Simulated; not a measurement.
C in space group I4_132 (No. 214; C on 8a) at seven volumes, PBEsol in a plane-wave PAW code, scaled uniformly. One row is withheld.

```csv
V (Å³/atom),P (GPa)
7.864,29.46
8.123,18.24
8.382,?
8.642,0.02
8.901,-7.36
9.160,-13.78
9.419,-19.36
```

Fit the shown pressures and predict the withheld one.

P = (3/2)B₀(x^(7/2) − x^(5/2))[1 + (3/4)(B′ − 4)(x − 1)] with x = (V₀/V)^(2/3). Least squares on the six rows gives V₀ = 8.642 Å³/atom, B₀ = 263 GPa, B′ = 3.63. At V = 8.382, x = 1.0206 and P = 8.49 GPa. The run itself gave 8.50 GPa.

The start of the workflow was typed in or built on a structure type; neither database checked (COD, Materials Project) lists it. It is not the phase usual at ambient conditions (space group No. 194, 227). Symmetry was held in the PBEsol relaxation. At this level the phase is mechanically unstable.

Potentials: the earlier of the program's two PAW sets. The files were generated under PBE; for other functionals the program regenerates the frozen cores, and for LDA and PBEsol the local potential too.
